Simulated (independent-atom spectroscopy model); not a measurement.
**X-ray reflectivity of Au / GaAs / B₄C / Si**

Model calculation of the specular X-ray reflectivity by Parratt recursion with Névot-Croce roughness and Henke factors; no beam divergence or background; θ is the grazing angle of incidence, not 2θ. Photon energy 8047.8 eV; layers from the top.

```csv
layer,density (g/cm³),thickness (nm),roughness of its top (nm)
Au,17.38,15.2,0.14
GaAs,4.83,7.62,0.89
B₄C,2.45,2.16,0.34
Si,2.33,substrate,0.61
```

(θ (°), log₁₀ R): (0.090, -0.02), (0.130, -0.02), (0.170, -0.03), (0.210, -0.04), (0.250, -0.05), (0.290, -0.06), (0.330, -0.07), (0.370, -0.09), (0.410, -0.11), (0.450, -0.14), (0.490, -0.21), (0.530, -0.35), (0.570, -0.72), (0.610, -1.22), (0.650, -1.03), (0.690, -1.09), (0.730, -1.44), (0.770, -1.93), (0.810, -1.87), (0.850, -1.74), (0.890, -1.77), (0.930, -1.90), (0.970, -2.12), (1.010, -2.40), (1.050, -2.52), (1.090, -2.35), (1.130, -2.24), (1.170, -2.30), (1.210, -2.55), (1.250, -2.86), (1.290, -2.86), (1.330, -2.72), (1.370, -2.72), (1.410, -2.82), (1.450, -2.92), (1.490, -2.97), (1.530, -3.04), (1.570, -3.16), (1.610, -3.21), (1.650, -3.15), (1.690, -3.11), (1.730, -3.19), (1.770, -3.37), (1.810, -3.47), (1.850, -3.42), (1.890, -3.38), (1.930, -3.43), (1.970, -3.55), (2.010, -3.60), (2.050, -3.57), (2.090, -3.59), (2.130, -3.69), (2.170, -3.77), (2.210, -3.76), (2.250, -3.72), (2.290, -3.76), (2.330, -3.87), (2.370, -3.95), (2.410, -3.93), (2.450, -3.90)

The reflectivity stays below one half from 0.53° on. Away from its ends the grid shows 9 minima deeper than 0.02 in log₁₀ R, and log₁₀ R is -3.9 at 2.45°.
